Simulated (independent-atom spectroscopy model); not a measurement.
Calculated by the mixture rule from the Elam, Ravel and Sieber tables (narrow beam). Densities come from database cells, mostly DFT-relaxed, and some compounds are hypothetical. Photon energy 8.048 keV.

Question: Which material comes closest to a target of 280 for μ/ρ (cm²/g)?
A. K₂MgH₄ (1.598 g/cm³)
B. Lu₂InAu₂ (12.987 g/cm³)
C. Tb₆OsI₁₀ (6.125 g/cm³)
D. Si₃Ru₅ (9.485 g/cm³)
E. Gd₂SO₂ (7.333 g/cm³)

Answer: C. The values are K₂MgH₄ 115.2; Si₃Ru₅ 159.6; Lu₂InAu₂ 185.8; Tb₆OsI₁₀ 287.3; Gd₂SO₂ 341.9.
